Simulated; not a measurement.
Relaxed P (space group R-3m):

```
CELL_PARAMETERS angstrom
      3.42805     1.97918     5.82947
     -1.71402     0.98959     2.91473
      0.00000    -1.97918     2.91473
ATOMIC_POSITIONS crystal
  P  0.11687 0.23375 0.23375
  P  0.61687 0.23375 0.23375
  P  0.38313 0.76625 0.76625
  P  0.88313 0.76625 0.76625
```

The atoms are displaced by Q × the pattern below (from a DFPT mode at L = (0.5, 0.0, 0.0), largest move 1; Q in Å), at fixed cell. (q is in reciprocal vectors of the primitive cell; the cell shown is doubled to hold the pattern.)

```json
[
 {"atom": "P1", "x": "-0.500", "y": "0.866", "z": "0.000"},
 {"atom": "P2", "x": "0.500", "y": "-0.866", "z": "0.000"},
 {"atom": "P3", "x": "0.500", "y": "-0.866", "z": "0.000"},
 {"atom": "P4", "x": "-0.500", "y": "0.866", "z": "0.000"}
]
```

Method: LDA (plane waves to 420 eV, PAW, scalar-relativistic). k mesh 8×16×16 (Γ-centred), Fermi-Dirac smearing 0.05 eV. The energy includes the smearing's −TS. With partly filled bands, energies and forces of such displacements shift with the k mesh and the smearing. P was relaxed with its symmetry unable to fall. This structure of P comes from the Materials Project and wasn't matched to a measured cell, so whether it has been observed is unchecked; the measured ambient cells at hand have space group No. 13 or 64. ΔE is measured from the undisplaced structure. The last digit holds for this mesh only.

```tsv
Q (Å)	ΔE (meV/cell)
-0.2800	withheld
-0.2333	482.6
-0.1867	316.9
-0.1400	181.5
-0.0933	81.9
-0.0467	20.8
0.0000	0.0
0.0467	20.8
0.0933	81.9
0.1400	181.5
0.1867	316.9
0.2333	482.6
0.2800	withheld
```

### Question
Fit an even polynomial form (powers 2, 4) to the given rows and predict ΔE at Q = -0.2800.

### Answer
Least squares on the 11 given rows: ΔE = (9491)·Q² + (-11480)·Q⁴, in meV/cell with Q in Å; root-mean-square residual 0.11 meV/cell. At -0.2800 the fit gives 673.5 meV/cell; the calculation gives 673.2 meV/cell, so the extrapolation is off by 0.3 (+0.0 %). The quadratic term alone would give 744.1 meV/cell.

(For displaced atoms, the force is minus the slope of the energy, and its curvature is a force constant, which sets phonon frequencies.)
